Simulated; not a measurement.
WO3 (ReO3 type, Pm-3m), a = 3.7996 Å, b = 3.7996 Å, c = 3.7996 Å, α = 90.00°, β = 90.00°, γ = 90.00°.

Relaxed with PBEsol.

Problem. Decompose the optical modes at the zone centre into irreducible representations, and say which are infrared and Raman allowed.

Solution. Point group m-3m: Γ_opt = 2T1u + T2u. Infrared: T1u. Raman: none.

Problem. Assign frequencies (DFPT, plane-wave PAW PBEsol; without the LO–TO term).

Solution. T1u 289i, T2u 221, T1u 570 cm⁻¹.

The workflow started from a Materials Project entry (that database holds measured and hypothetical structures alike); the Crystallography Open Database copy checked does not list it. COD files the formula under space group No. 2, 14, 62, 129, 130, 191. Its standing as an ambient phase is unchecked. Symmetry was held in the PBEsol relaxation. At this level the phase is dynamically unstable (imaginary phonons). No spin polarisation was allowed. No Hubbard U is applied. Scalar-relativistic: spin–orbit coupling is off unless named, which matters more the heavier the elements.

Potentials: the earlier of the program's two PAW sets. The files were generated under PBE; for other functionals the program regenerates the frozen cores, and for LDA and PBEsol the local potential too.
